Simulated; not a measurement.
## MoS₂ at a changed volume: Quadrupolar parameters

The cell is an entry of the Crystallography Open Database (COD), relaxed with PBE at fixed cell and then changed (volume scaled by 0.96, ions relaxed).

Space group P6_3/mmc (No. 194); a = 3.0976, c = 12.3607 Å, γ = 120.00°.

| site | Wyckoff | site symmetry | x | y | z |
| --- | --- | --- | --- | --- | --- |
| Mo | 2c | -6m2 | 0.3333 | 0.6667 | 0.2500 |
| S | 4f | 3m. | 0.3333 | 0.6667 | 0.6217 |

One atom of each set is listed.

Computed with an electronic-structure code: DFT, PBE, plane waves and PAW, scalar-relativistic, collinear spin, 420 eV cutoff, Γ-centred 16×16×4 k-points, Fermi–Dirac smearing 0.02 eV. Start moments as typed (μB): 2 on each Mo, none on the rest.

C_Q = eQV_zz/h, which is 24.18 MHz for Q = 1 b and V_zz = 10²¹ V/m²; η = (V_xx − V_yy)/V_zz.

95Mo: I = 5/2, Q = -22.00 mb; ³³S: I = 3/2, Q = -69.40 mb. Nuclear quadrupole moments: year-2017 set (Pyykkö).

```csv
site,atoms,first shell,"V_xx, V_yy, V_zz (10²¹ V/m²)",η,C_Q (MHz)
Mo,2,6 S at 2.39 Å,"3.29, 3.29, -6.57",0.00,3.50
S,4,3 Mo at 2.39 Å,"2.44, 2.44, -4.88",0.00,8.20
```

An axis of threefold or higher order runs through Mo and S, so V_zz lies along it and η is zero.

Without spin–orbit coupling (the program notes it for Mo) the gradients can shift by some per cent, and by up to a factor of two, as the program warns. At this changed cell the PBE pressure is 7 GPa. The start moments die out, and the run ends without spin.

Cost: the run behind this (6 atoms in its input) took 37 s (wall time) on one thread of AMD EPYC 9R45 (Zen 5), with a peak memory of 0.88 GiB. Launch command: `dft run input.yaml --threads 1 --pin off --max-ram 3072MiB --backend cpu --events-out ev --progress --plain --runs-dir out`. The host was shared, and the program was a development build.
